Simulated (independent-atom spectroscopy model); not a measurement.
Simulated microprobe data: single-scattering Monte Carlo (8000 tracks, Dirac elastic cross sections, Joy-Luo stopping), k-ratios against notional pure-element standards, absorption on the way out, no fluorescence or Coster-Kronig feeding. H to Be give no line.

Q: At 10 keV and take-off angle 40° a compound of density 2.759 g/cm³ gives the k-ratios Rb Lα 0.613, P Kα 0.313. It holds only these elements. What is its simplest formula?

A: The composition follows by iterating the matrix correction: Rb₂P₃, with mass fractions Rb 64.8 %, P 35.2 %. The matrix corrections, mass fraction over k-ratio, are Rb 1.06, P 1.13; the escaping fractions of the generated X-rays are Rb 0.90, P 0.75.

Run: 0.40 s of CPU time on 1 thread of Intel(R) Xeon(R) Processor @ 2.60GHz (shared host), peak memory 0.87 GiB. The time includes the standards where they had not yet been cached.
